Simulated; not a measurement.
BaC₂S₂N₂ in space group C2/c (No. 15; Ba on 4e, C on 8f, S on 8f, N on 8f), PBE in a plane-wave PAW code. The conduction-band minimum lies on the Γ–C line, 75 % of the way from Γ, with 4 equivalent valleys. Second derivatives d²E/dk² of the lowest band at one valley (eV·Å²), along Cartesian directions:

```
direction  d²E/dk²
---------  -------
[100]        4.099
[010]        6.213
[001]        2.912
[110]        5.085
[101]        3.682
[011]        4.605
```

Task: Find the principal effective masses, the density-of-states mass and the conductivity mass.

Result: Off-diagonal terms follow from H_xy = H[110] − (H_xx + H_yy)/2, and m*/mₑ = 7.620 eV·Å² over each eigenvalue: 1.2, 1.8, 2.6. One valley's DOS mass (m₁m₂m₃)^(1/3) = 1.8, conductivity mass 3/(Σ 1/mᵢ) = 1.7 mₑ.

Task: What effective density of states Nc follows at 300 K for parabolic valleys?

Result: Nc = 2.509e19 × 4 × (1.8)^(3/2) ≈ 2.4e20 cm⁻³.

The workflow started from a Materials Project entry (that database holds measured and hypothetical structures alike); the Crystallography Open Database files this formula in space group No. 15, but the cells were not matched. Its standing as an ambient phase is unchecked. Symmetry was held in the PBE relaxation; whether a distortion lowers the energy is not shown. Scalar-relativistic: spin–orbit coupling is off unless named, which matters more the heavier the elements.

Potentials: the later of the program's two PAW sets.

Edges and masses are those of Kohn–Sham bands, whose gap is no quasiparticle gap.
